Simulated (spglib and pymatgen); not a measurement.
Film: LaSb, Fm-3m (No. 225), a = b = c = 6.5624 Å, α = β = γ = 90.00°.

Substrate: GaAs, F-43m (No. 216), a = b = c = 5.7502 Å, α = β = γ = 90.00°; face (110).

Task: Find a small coincidence cell for low-index faces of LaSb on GaAs (110), and its misfit.

Result: Several could match; the one computed here: lattice matching after Zur and McGill, cells up to 250 Å², about 3 % in length and 1 % in angle, strain as put on the film; geometry alone, chemistry at the interface ignored.

```
film face  film meshes  substrate meshes  area (Å²)  side 1 (Å)  side 2 (Å)  angle (°)  strain 1 (%)  strain 2 (%)
---------  -----------  ----------------  ---------  ----------  ----------  ---------  ------------  ------------
(001)             none                 –          –           –           –          –             –             –
(110)                3                 4       93.5        8.13       11.50       90.0          +1.2          +1.2
(111)                5                 4       93.5        8.13       12.20       70.5          +1.2          -0.6
(211)             none                 –          –           –           –          –             –             –
```

GaAs: Structure: Materials Project mp-2534, relaxed with DFT.

The structure is the DFT-relaxed one (GGA, GGA+U or r2SCAN) of Materials Project entry mp-1065. Analysis: spglib and pymatgen, 0.01 Å.
